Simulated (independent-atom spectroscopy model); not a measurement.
X-ray reflectivity of SrTiO₃ / InP

Model calculation of the specular X-ray reflectivity by Parratt recursion with Névot-Croce roughness and Henke factors; no beam divergence or background; θ is the grazing angle of incidence, not 2θ. Photon energy 10000 eV; layers from the top.

```tsv
layer	density (g/cm³)	thickness (nm)	roughness of its top (nm)
SrTiO₃	5	38	0.64
InP	4.81	substrate	0.59
```

```csv
θ (°),log₁₀ R
0.07,-0.01
0.09,-0.01
0.11,-0.01
0.13,-0.02
0.15,-0.02
0.17,-0.03
0.19,-0.03
0.21,-0.04
0.23,-0.07
0.25,-0.21
0.27,-0.76
0.29,-0.95
0.31,-1.30
0.33,-1.35
0.35,-1.53
0.37,-1.77
0.39,-1.83
0.41,-1.89
0.43,-2.08
0.45,-2.23
0.47,-2.24
0.49,-2.31
0.51,-2.48
0.53,-2.61
0.55,-2.61
0.57,-2.65
0.59,-2.80
0.61,-2.94
0.63,-2.94
0.65,-2.95
0.67,-3.07
0.69,-3.22
0.71,-3.26
0.73,-3.24
0.75,-3.31
0.77,-3.46
0.79,-3.55
0.81,-3.53
0.83,-3.55
0.85,-3.68
0.87,-3.81
0.89,-3.82
0.91,-3.80
0.93,-3.88
0.95,-4.02
0.97,-4.10
0.99,-4.07
1.01,-4.09
1.03,-4.21
1.05,-4.34
```

The reflectivity stays below one half from 0.27° on. Away from its ends the grid shows 1 minimum deeper than 0.02 in log₁₀ R, and log₁₀ R is -4.3 at 1.05°.
